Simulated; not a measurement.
SnS (rock salt), conventional cell a = b = c = 5.8487 Å, α = β = γ = 90.00°. The calculation uses the primitive cell of 2 atoms, to which meshes and values per cell refer.

The relaxed cell is deformed in two ways at once: its volume V is scaled, and at that volume it is stretched along z (the c axis of the conventional cell) so that c/a changes. Fractional atomic positions are held.

The numbers are results of PBE (plane waves to 420 eV, PAW, scalar-relativistic), not measurements. k mesh 10×10×10 (Γ-centred), Fermi-Dirac smearing 0.05 eV. Stress and pressure are positive under compression. With partly filled bands, the response to shear is sensitive to the k mesh, so small differences along c/a are uncertain. At this level the bands of SnS touch or barely overlap. SnS was relaxed with its symmetry unable to fall. The relaxation of SnS began in P3_121 and ended in this group. This is one of several known forms of SnS; the measured ambient cells at hand have space group No. 62.

Problem. Give the computed σxx (GPa) at all points of the grid V/V₀ = 0.960, 0.973, 0.987, 1.000, 1.013, 1.027, 1.040 by (c/a)/(c/a)₀ = 0.920, 0.947, 0.973, 1.000, 1.027, 1.053, 1.080.

Solution. σxx (GPa), with V/V₀ across and (c/a)/(c/a)₀ down:

```tsv
(c/a)/(c/a)₀ \ V/V₀	0.960	0.973	0.987	1.000	1.013	1.027	1.040
0.920	-0.9	-1.5	-2.1	-2.6	-3.2	-3.6	-4.1
0.947	0.1	-0.6	-1.2	-1.9	-2.4	-3.0	-3.5
0.973	1.2	0.4	-0.3	-1.0	-1.6	-2.2	-2.7
1.000	2.4	1.5	0.7	0.0	-0.7	-1.3	-2.0
1.027	3.6	2.7	1.9	1.0	0.3	-0.4	-1.1
1.053	5.0	4.0	3.0	2.2	1.3	0.6	-0.2
1.080	6.3	5.2	4.2	3.3	2.4	1.6	0.8
```

(A scan under strain: stresses follow from slopes of the energy per volume, elastic moduli from its curvatures.)
